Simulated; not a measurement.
Start of a relaxation, C put at a hollow Cd-Cd-Sr site (SrCd, Pm-3m (No. 221), (1 1 0) face):

```xyz
7
Lattice="4.0722 0.0000 0.0000 0.0000 5.7589 0.0000 0.0000 0.0000 24.7589" Properties=species:S:1:pos:R:3 pbc="T T T"
Sr    2.0361    0.0000    8.5000
Cd    0.0000    2.8794    8.5000
Sr    2.0361    2.8794   11.2739
Cd    0.0000    0.0000   11.3367
Sr    2.0361    0.0000   14.1635
Cd    0.0000    2.8794   13.9964
C     2.0361    3.8393   16.0835
```

Method: DFT PBE, scalar-relativistic, plane waves, PAW. Cutoff 420 eV; k points 7×5×1 on the computed 7-atom cell (Γ-centred); Gaussian smearing, width 0.10 eV; no spin polarisation. A dipole correction removes the field between periodic images along c.

Atoms 1, 2 (counted from 1) are held. The cell is fixed. Force threshold 0.03 eV/Å.

```csv
step,E − E_final (eV),largest force (eV/Å)
1,3.549,1.693
2,3.022,1.776
3,2.460,1.938
4,1.855,1.787
5,1.310,1.690
6,0.858,1.277
7,0.579,0.822
8,0.415,0.610
9,0.281,0.560
10,0.155,0.518
11,0.063,0.256
12,0.010,0.075
13,0.004,0.075
14,0.000,0.006
```

Task: What is the final structure?

Result:
```xyz
7
Lattice="4.0722 0.0000 0.0000 0.0000 5.7589 0.0000 0.0000 0.0000 24.7589" Properties=species:S:1:pos:R:3 pbc="T T T"
Sr    2.0361    0.0000    8.5000
Cd    0.0000    2.8794    8.5000
Sr    2.0361    2.9058   11.4278
Cd    0.0000    0.0306   11.1365
Sr    2.0361    0.0292   14.0810
Cd    0.0000    2.9087   14.5065
C     2.0361    2.9086   14.0309
```

The end is the local minimum or symmetric point that this start leads to. The slab is only 5.8 Å thick, so the energy isn't converged with thickness.

Wall-clock times: PBE cell relaxation (2 atoms), 20 s on one thread of Arm Neoverse V1; PBE relaxation (2 runs, 6 to 7 atoms), 2.5 to 10 min each on one thread (processor not recorded). The times give a sense of scale, and aren't a controlled comparison. Some hosts were shared, so the times are rough. The program was a development build.
